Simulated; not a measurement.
MnO2:
```
MnO2
1.0
    2.84883     0.00000     0.00000
   -1.42441     2.46716     0.00000
    0.00000     0.00000     4.51123
Mn O
1 2
Cartesian
  0.00000   0.00000   2.25562
  1.42441   0.82239   1.30857
  0.00000   1.64477   3.20266
```
The run started spin-polarised and ended ferromagnetic.

Relaxed with r²SCAN+D4.

Q: Which orbitals make up the states near the band edges in r²SCAN+D4 (plane waves, PAW)?

A: Top 1 eV of the valence band: O 2p 69 %, Mn 3d 29 %. Bottom 1 eV of the conduction band: Mn 3d 76 %, O 2p 21 %. Projections are on Löwdin-orthogonalised atomic valence shells; empty p or d shells of many metals are not among them.

Q: Tabulate the density of states.

A: States/eV per cell of 3 atoms, in 0.25 eV bins, energy from the valence-band maximum.

| E (eV) | total | O 2p | Mn 3d | O 2s |
|---|---|---|---|---|
| -7.17 | 0.00 | 0.00 | 0.00 | 0.00 |
| -6.92 | 0.36 | 0.19 | 0.15 | 0.00 |
| -6.67 | 0.59 | 0.31 | 0.25 | 0.01 |
| -6.42 | 0.86 | 0.45 | 0.38 | 0.01 |
| -6.17 | 1.81 | 0.93 | 0.84 | 0.02 |
| -5.92 | 1.48 | 0.84 | 0.58 | 0.01 |
| -5.67 | 1.88 | 1.09 | 0.71 | 0.02 |
| -5.42 | 2.86 | 1.75 | 1.00 | 0.04 |
| -5.17 | 3.17 | 2.00 | 1.06 | 0.04 |
| -4.92 | 2.33 | 1.52 | 0.74 | 0.03 |
| -4.67 | 2.91 | 1.98 | 0.81 | 0.05 |
| -4.42 | 2.70 | 1.83 | 0.74 | 0.06 |
| -4.17 | 3.15 | 1.94 | 1.06 | 0.07 |
| -3.92 | 2.73 | 1.70 | 0.92 | 0.06 |
| -3.67 | 2.58 | 1.40 | 1.08 | 0.06 |
| -3.42 | 1.80 | 0.96 | 0.79 | 0.03 |
| -3.17 | 2.12 | 1.45 | 0.60 | 0.03 |
| -2.92 | 2.21 | 1.55 | 0.59 | 0.04 |
| -2.67 | 2.34 | 1.81 | 0.44 | 0.05 |
| -2.42 | 1.97 | 1.29 | 0.63 | 0.02 |
| -2.17 | 2.06 | 1.07 | 0.94 | 0.02 |
| -1.92 | 2.91 | 1.62 | 1.19 | 0.03 |
| -1.67 | 2.72 | 1.78 | 0.84 | 0.04 |
| -1.42 | 2.86 | 2.02 | 0.76 | 0.03 |
| -1.17 | 2.66 | 2.02 | 0.59 | 0.02 |
| -0.92 | 3.12 | 2.24 | 0.81 | 0.02 |
| -0.67 | 2.05 | 1.41 | 0.60 | 0.01 |
| -0.42 | 1.17 | 0.80 | 0.34 | 0.01 |
| -0.17 | 0.52 | 0.32 | 0.18 | 0.00 |
| 0.08 | 0.08 | 0.05 | 0.03 | 0.00 |
| 0.33 | 0.00 | 0.00 | 0.00 | 0.00 |
| 0.58 | 0.00 | 0.00 | 0.00 | 0.00 |
| 0.83 | 0.00 | 0.00 | 0.00 | 0.00 |
| 1.08 | 0.00 | 0.00 | 0.00 | 0.00 |
| 1.33 | 0.00 | 0.00 | 0.00 | 0.00 |
| 1.58 | 0.00 | 0.00 | 0.00 | 0.00 |
| 1.83 | 0.10 | 0.00 | 0.10 | 0.00 |
| 2.08 | 1.01 | 0.09 | 0.89 | 0.02 |
| 2.33 | 3.42 | 0.51 | 2.79 | 0.07 |
| 2.58 | 3.60 | 1.16 | 2.27 | 0.13 |
| 2.83 | 4.68 | 1.05 | 3.52 | 0.07 |
| 3.08 | 4.40 | 1.26 | 3.08 | 0.02 |
| 3.33 | 2.30 | 0.98 | 1.30 | 0.00 |
| 3.58 | 0.48 | 0.13 | 0.34 | 0.00 |
| 3.83 | 0.00 | 0.00 | 0.00 | 0.00 |
| 4.08 | 0.78 | 0.22 | 0.50 | 0.05 |
| 4.33 | 2.86 | 0.88 | 1.79 | 0.16 |
| 4.58 | 2.43 | 0.89 | 1.46 | 0.05 |
| 4.83 | 1.73 | 0.71 | 1.01 | 0.01 |
| 5.08 | 0.19 | 0.09 | 0.11 | 0.00 |
| 5.33 | 0.00 | 0.00 | 0.00 | 0.00 |
| 5.58 | 0.00 | 0.00 | 0.00 | 0.00 |
| 5.83 | 0.00 | 0.00 | 0.00 | 0.00 |
| 6.08 | 0.00 | 0.00 | 0.00 | 0.00 |
| 6.33 | 0.00 | 0.00 | 0.00 | 0.00 |
| 6.58 | 0.00 | 0.00 | 0.00 | 0.00 |

Space group P-3m1 (CdI2 type). The first step of the workflow began from a Materials Project structure, measured or hypothetical; the Crystallography Open Database copy checked does not list it. It is not the phase usual at ambient conditions (space group No. 136). The r²SCAN+D4 relaxation kept the symmetry of its start; its stability against distortions is not shown here. Magnetic state: ferromagnetic, chosen from 4 collinear starts compared on coarse meshes (ties went to the first, and starts can fall back to one state), not a proven ground state. Other orbital occupations within this spin state were not tried. No Hubbard U is applied.

Potentials: the later of the program's two PAW sets.
